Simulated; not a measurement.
Ca3SnO (anti-perovskite)

```xyz
10
Lattice="9.4116 0.0000 0.0000 4.7058 4.7058 0.0000 4.7058 0.0000 4.7058" Properties=species:S:1:pos:R:3 pbc="T T T"
Ca    11.7644     0.0000     2.3529
Ca     7.0587     0.0000     2.3529
Ca     9.4116     2.3529     2.3529
Ca    14.1173     2.3529     2.3529
Ca    11.7644     2.3529     0.0000
Ca     7.0587     2.3529     0.0000
Sn     0.0000     0.0000     0.0000
Sn     4.7058     0.0000     0.0000
O     11.7644     2.3529     2.3529
O      7.0587     2.3529     2.3529
```

The atoms are displaced by Q × the pattern below (from a DFPT mode at R = (0.5, 0.5, 0.5), largest move 1; Q in Å), at fixed cell. It is one choice among 2 degenerate patterns. (q is in reciprocal vectors of the primitive cell; the cell shown is doubled to hold the pattern.)

```
atom       x       y       z
----  ------  ------  ------
Ca1    0.000  -0.646   0.000
Ca2    0.000   0.646   0.000
Ca3   -0.354   0.000   0.000
Ca4    0.354   0.000   0.000
Ca5    0.000   0.000   1.000
Ca6    0.000   0.000  -1.000
```

Atoms not listed stay in place.

Level of theory: LDA (plane waves to 420 eV, PAW, scalar-relativistic). k mesh 10×10×10 (Γ-centred), Fermi-Dirac smearing 0.05 eV. With partly filled bands, energies and forces of such displacements shift with the k mesh and the smearing. At this level the bands of Ca3SnO touch or barely overlap. Ca3SnO was relaxed with its symmetry unable to fall.

At one point of the scan the forces (eV/Å) are:

```tsv
atom	Fx	Fy	Fz
Ca1	0.000	-0.264	0.000
Ca2	0.000	0.264	0.000
Ca3	-0.144	0.000	0.000
Ca4	0.144	0.000	0.000
Ca5	0.000	0.000	0.417
Ca6	0.000	0.000	-0.417
Sn7	0.000	0.000	0.000
Sn8	0.000	0.000	0.000
O9	0.000	0.000	0.000
O10	0.000	0.000	0.000
```

### Question
Which point is it?
A) Q = -0.017 Å
B) Q = -0.067 Å
C) Q = -0.083 Å
D) Q = -0.033 Å

### Answer
C, Q = -0.083 Å

(A displaced cell: forces are minus the slopes of the energy, force constants its curvatures, and phonons follow from these.)
